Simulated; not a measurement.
A starting guess for CaS:

```
CELL_PARAMETERS angstrom
      0.00000     2.84515     2.84515
      2.84515     0.00000     2.84515
      2.84515     2.84515     0.00000
ATOMIC_POSITIONS crystal
  Ca 0.00000 0.00000 0.00000
  S  0.50000 0.50000 0.50000
```

Question: What pressure does the unnamed program at the PBEsol level (PAW) find here?

Answer: -1.8 GPa.

Question: Cell and atoms are relaxed under the start's symmetry. What changes?

Answer: The volume shrinks by 2.9 % and the energy changes by -4 meV/atom; space group Fm-3m. Structure at the end of this first relaxation, on a coarse k-mesh:
```
CELL_PARAMETERS angstrom
      0.00000     2.81732     2.81732
      2.81732     0.00000     2.81732
      2.81732     2.81732     0.00000
ATOMIC_POSITIONS crystal
  Ca 0.00000 0.00000 0.00000
  S  0.50000 0.50000 0.50000
```

The cell was relaxed with PBEsol under the symmetry of its start.

Potentials: the later of the program's two PAW sets.
